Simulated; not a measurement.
### Question
NbAs in space group I4_1md (No. 109; Nb on 4a, As on 4a) is relaxed with the unnamed program at the LDA level (PAW). What lattice parameters of the conventional cell result?

### Answer
a = 3.417 Å, c = 11.531 Å.

### Question
Give the free coordinates with the occupied sites.

### Answer
In one choice of origin and axes:

| atom | site | symmetry | x | y | z |
|---|---|---|---|---|---|
| Nb | 4a | 2mm. | 0.0000 | 0.0000 | 0.7493 |
| As | 4a | 2mm. | 0.0000 | 0.0000 | 0.1677 |

### Question
Is it a metal or does it have a gap at this level?

### Answer
No gap at this level.

The cell was relaxed with LDA under the symmetry of its start. No spin polarisation was allowed. A small band overlap can be real or an error of a semilocal functional. Spin–orbit coupling is left out wherever it is not named.

Potentials: the earlier of the program's two PAW sets. The files were generated under PBE; for other functionals the program regenerates the frozen cores, and for LDA and PBEsol the local potential too.
